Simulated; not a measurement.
Formation energies at 0 K from DFT-PBE with PAW potentials, against the elements in the same set-up, with no fitted corrections:

```tsv
phase	ΔH_f (eV/atom)
La3In, Cu3Au type	-0.300
LaIn, CsCl type	-0.517
La2In, P6_3/mmc (La on 2a, La on 2d, In on 2c)	-0.364
LaIn3, Cu3Au type	-0.489
```

Task: Is LaIn2, Imma (La on 4e, In on 8h) stable against these phases and the elements? Estimate its formation energy too.

Result: Its ΔH_f is -0.520 eV/atom. The lowest competing mixture is 0.67 LaIn3 + 0.33 LaIn (fractions of atoms) at -0.498 eV/atom, so it lies 22 meV/atom below it and is stable within this set. The full set behind this holds at least three quarters of the ordered compounds of these elements in the selection from the Crystallography Open Database that was checked; others could change the result.

Standing as an ambient phase not checked: LaIn2, Imma (La on 4e, In on 8h); La3In, Cu3Au type; LaIn, CsCl type; La2In, P6_3/mmc (La on 2a, La on 2d, In on 2c); LaIn3, Cu3Au type. Began spin-polarised and lost the moments: La2In, P6_3/mmc (La on 2a, La on 2d, In on 2c). All cells were relaxed under the symmetry of their starts (and spin orders); stability against distortions was not tested throughout. Scalar-relativistic: spin–orbit coupling is off unless named, which matters more the heavier the elements.

Potentials: the earlier of the program's two PAW sets.

Formation energies count from the lowest solids of the elements computed at the same level, not from gases.
